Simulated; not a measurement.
Fe:
```
CELL_PARAMETERS angstrom
     -1.43318     1.43318     1.43318
      1.43318    -1.43318     1.43318
      1.43318     1.43318    -1.43318
ATOMIC_POSITIONS crystal
  Fe 0.00000 0.00000 0.00000
```
The run started spin-polarised and ended ferromagnetic.

Relaxed with r²SCAN. Special points in fractions of this cell's reciprocal vectors: Γ (0.000, 0.000, 0.000); H (0.500, -0.500, 0.500); N (0.000, 0.000, 0.500); P (0.250, 0.250, 0.250).

### Question
List the band energies nearest the Fermi level at these points for DFT-r²SCAN with PAW potentials.

### Answer
In eV from the Fermi level; about four levels below and three above (degenerate sets whole), none deeper than 8.9 eV; … stands for higher levels left out; points with the same levels are listed once.

| k | below | above |
|---|---|---|
| Γ ↑ | -3.06 -3.06 -3.06 -1.87 -1.87 | … |
| H ↑ | -5.32 -5.32 -0.77 -0.77 -0.77 | … |
| N ↑ | -4.06 -1.82 -1.70 -0.51 | 0.50 … |
| P ↑ | -3.81 -3.81 -3.81 -1.67 -1.67 | … |
| Γ ↓ | – | 0.36 0.36 0.36 |
| H ↓ | -2.69 -2.69 | 3.14 3.14 3.14 |
| N ↓ | -3.55 -1.07 -0.11 | 2.44 2.91 … |
| P ↓ | -1.62 -1.62 -1.62 | 2.96 2.96 … |

Space group Im-3m (bcc (W type)). The cell was relaxed with r²SCAN under the symmetry of its start. Magnetic state: ferromagnetic, chosen from 4 collinear starts compared on coarse meshes (ties went to the first, and starts can fall back to one state), not a proven ground state. Textbook magnetic order: ferromagnetic. Other orbital occupations within this spin state were not tried. For itinerant 3d metals, meta-GGAs of the SCAN family and hybrids are commonly reported to give too large moments.

Potentials: the later of the program's two PAW sets.
